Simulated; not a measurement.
MoSe₂ (2H-MoS2 type, space group P6_3/mmc)

```
MoSe2
1.0
    3.30541     0.00000     0.00000
   -1.65270     2.86257     0.00000
    0.00000     0.00000    13.09573
Mo Se
2 4
Cartesian
  0.00000   1.90838   3.27393
  1.65270   0.95419   9.82180
  0.00000   1.90838   8.16445
  1.65270   0.95419   1.61658
  1.65270   0.95419   4.93129
  0.00000   1.90838  11.47916
```

The relaxed cell is deformed in two ways at once: its volume V is scaled, and at that volume it is stretched along z (the c axis of the conventional cell) so that c/a changes. Fractional atomic positions are held.

The numbers are results of r2SCAN+rVV10 (plane waves to 500 eV, PAW, scalar-relativistic), not measurements. k mesh 11×11×3 (Γ-centred), Fermi-Dirac smearing 0.05 eV. E stands for the smeared free energy. As the atoms are clamped, bonds stretch with the cell, which overstates energies and stresses. MoSe2 is run without spin polarisation. MoSe2 was relaxed with its symmetry unable to fall. ΔE is measured from the relaxed starting cell.

**Question.** Estimate the ΔE (eV/atom) for all points of the grid V/V₀ = 0.960, 0.980, 1.000, 1.020, 1.040 by (c/a)/(c/a)₀ = 0.960, 0.980, 1.000, 1.020, 1.040.

**Answer.** ΔE (eV/atom), with V/V₀ across and (c/a)/(c/a)₀ down:

```tsv
(c/a)/(c/a)₀ \ V/V₀	0.960	0.980	1.000	1.020	1.040
0.960	0.0288	0.0161	0.0110	0.0127	0.0204
0.980	0.0187	0.0069	0.0027	0.0052	0.0137
1.000	0.0144	0.0035	0.0000	0.0032	0.0125
1.020	0.0155	0.0054	0.0026	0.0065	0.0165
1.040	0.0218	0.0123	0.0103	0.0148	0.0253
```

(Under strain, the slope of the energy per volume gives the stress and its curvature an elastic modulus.)
